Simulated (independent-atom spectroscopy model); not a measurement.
Simulated ion backscattering from a thin film (Rutherford cross sections with L'Ecuyer screening, mean atomic weights, no energy loss or resonances); ideal resolution, and atoms about as light as the ion give no peak. Conditions: 2 MeV ⁴He ions, scattering angle 150°.

Q: Which composition gives this spectrum?

```
energy (keV)  relative intensity
        1725                35.8
        1779               100.0
```

In this model the signal per atom, relative to the largest, is 0.717 for the peak at 1725, 1.00 for the peak at 1779.

A. Te₂Ru
B. Te₃Ru
C. Te₃Ru₂
D. Te₄Ru

A: A. Assignments: 1725 Ru, 1779 Te. Intensity over signal per atom gives Ru 35.8/0.717 ≈ 50, Te 100.0/1.00 ≈ 100, in the ratio 1 : 2.
